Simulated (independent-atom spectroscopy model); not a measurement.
Simulated ion backscattering from a thin film (Rutherford cross sections with L'Ecuyer screening, mean atomic weights, no energy loss or resonances); ideal resolution, and atoms about as light as the ion give no peak. Conditions: 2 MeV ⁴He ions, scattering angle 150°.

Q: Which composition gives this spectrum?

```
energy (keV)  relative intensity
         169                0.49
         770                19.0
        1552               100.0
        1581                23.1
```

In this model the signal per atom, relative to the largest, is 0.00527 for the peak at 169, 0.0687 for the peak at 770, 0.866 for the peak at 1552, 1.00 for the peak at 1581.

A. Li₃Co₂Cu₃O₁₀
B. Li₄Co₅CuO₁₂
C. Li₄Co₃CuO₈
D. LiCo₃CuO₈

A: B. Assignments: 169 Li, 770 O, 1552 Co, 1581 Cu. Intensity over signal per atom gives Li 0.49/0.00527 ≈ 92, O 19.0/0.0687 ≈ 280, Co 100.0/0.866 ≈ 120, Cu 23.1/1.00 ≈ 23, in the ratio 4 : 12 : 5 : 1.
